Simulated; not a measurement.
A starting guess for TePb:

```
CELL_PARAMETERS angstrom
      0.00000     3.58802     3.58802
      3.58802     0.00000     3.58802
      3.58802     3.58802     0.00000
ATOMIC_POSITIONS crystal
  Te 0.75000 0.75000 0.75000
  Pb 0.00000 0.00000 0.00000
```

Question: What pressure does the unnamed program at the PBE level (PAW) find here?

Answer: 1.9 GPa.

Question: Cell and atoms are relaxed under the start's symmetry. What changes?

Answer: The volume grows by 6.9 % and the energy changes by -17 meV/atom; space group F-43m. Structure at the end of this first relaxation, on a coarse k-mesh:
```
CELL_PARAMETERS angstrom
      0.00000     3.66868     3.66868
      3.66868     0.00000     3.66868
      3.66868     3.66868     0.00000
ATOMIC_POSITIONS crystal
  Te 0.75000 0.75000 0.75000
  Pb 0.00000 0.00000 0.00000
```

A made-up cell: these elements were put on the sites of a structure type; neither database checked (COD, Materials Project) lists it. It is not the phase usual at ambient conditions (space group No. 225). Symmetry was held in the PBE relaxation; whether a distortion lowers the energy is not shown. Spin–orbit coupling is left out wherever it is not named.

Potentials: the later of the program's two PAW sets.
